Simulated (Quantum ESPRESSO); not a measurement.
Field gradients of SiO2 from a PBE PAW density (pw.x of a modified build of Quantum ESPRESSO, JTH datasets) with the all-electron reconstruction of Petrilli and co-workers. The input of pw.x:

```
&CONTROL
  calculation = 'scf'
  prefix = 'x'
  pseudo_dir = './pseudo'
  outdir = './out'
  tprnfor = .true.
/
&SYSTEM
  ibrav = 0
  nat = 9
  ntyp = 2
  ecutwfc = 45
  ecutrho = 180
  occupations = 'fixed'
  nbnd = 28
/
&ELECTRONS
  conv_thr = 1e-11
/
ATOMIC_SPECIES
Si 28.085 Si.GGA_PBE-JTH.UPF
O 15.999 O.GGA_PBE-JTH.UPF
CELL_PARAMETERS angstrom
    4.916560060955     0.000000000000     0.000000000000
   -2.458280030478     4.257865912019     0.000000000000
    0.000000000000     0.000000000000     5.431630000000
ATOMIC_POSITIONS crystal
Si    -0.000000000000     0.468800000000     0.333333000000
Si     0.531200000000     0.531200000000    -0.000000333333
Si     0.468800000000    -0.000000000000     0.666666333333
O      0.144540000000     0.731440000000     0.547819666667
O      0.268560000000     0.413100000000     0.214486333333
O      0.586900000000     0.855460000000     0.881153000000
O      0.731440000000     0.144540000000     0.452179666667
O      0.413100000000     0.268560000000     0.785513000000
O      0.855460000000     0.586900000000     0.118846333333
K_POINTS automatic
5 5 4 0 0 0
```
Geometry: a computed entry of the Materials Project; it was not checked against measured cells. It is SiO2 in P3₂21. Stability against distortions was not tested. Forces on the atoms reach 0.13 eV/Å at this level.

Vzz is the sum of three terms, each taken along its main axis: the smooth valence density, the ions (nucleus and frozen core) with the augmentation charges of all other spheres, and the all-electron minus smooth density in the atom's own sphere. The split hangs on the datasets.  Cores are frozen. Against all-electron runs on small test molecules, this scheme's |Vzz| missed by −6 % on Si, −2 to +6 % on O.

```
site                        smooth valence density  ions and other spheres  own sphere  Vzz (a.u.)
--------------------------  ----------------------  ----------------------  ----------  ----------
Si (atoms 1, 2, 3)                           0.064                  -0.054  (withheld)  (withheld)
O (atoms 4, 5, 6, 7, 8, 9)                  -0.359                   0.601  (withheld)  (withheld)
```

Q: What belongs in the gaps?

A: 
- Si (atoms 1, 2, 3), own sphere: 0.073
- Si (atoms 1, 2, 3), Vzz (a.u.): 0.084
- O (atoms 4, 5, 6, 7, 8, 9), own sphere: 0.685
- O (atoms 4, 5, 6, 7, 8, 9), Vzz (a.u.): 0.926
